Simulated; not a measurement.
Given:

MgZn$_{2}$O$_{3}$:
```xyz
6
Lattice="3.0088 0.0000 0.0000 -1.5044 2.6057 0.0000 0.0000 0.0000 7.3341" Properties=species:S:1:pos:R:3 pbc="T T T"
Mg     0.0000     0.0000     0.0000
Zn     0.0000     1.7371     4.9009
Zn     1.5044     0.8686     2.4332
O      0.0000     1.7371     1.1862
O      1.5044     0.8686     6.1479
O      0.0000     0.0000     3.6670
```

This is the PBEsol-relaxed structure.

Task: All from PBEsol in a plane-wave PAW code, unless another level is named. Give the electronic dielectric constant ε∞ (DFPT).

Result: 4.57 (xx = yy), 4.44 (zz).

Task: Give the static dielectric constant ε0 (ions relaxed, cell fixed).

Result: 20.8 (xx = yy), 17.6 (zz).

Task: Predict the Born charges (a third of the trace).

Result: Mg +2.19, Zn +2.28, O -2.29 to -2.24 e.

Space group P-3m1. The workflow started from a Materials Project entry (that database holds measured and hypothetical structures alike); the Crystallography Open Database copy checked does not list it. With Mg and Zn taken as one species the cell has the higher symmetry Fm-3m, so it may be an ordered model of a mixed-site phase. Whether it is the stable phase at ambient conditions was not checked. The PBEsol relaxation kept the symmetry of its start; of distortions, only those at the zone centre were tested.

Potentials: the later of the program's two PAW sets.
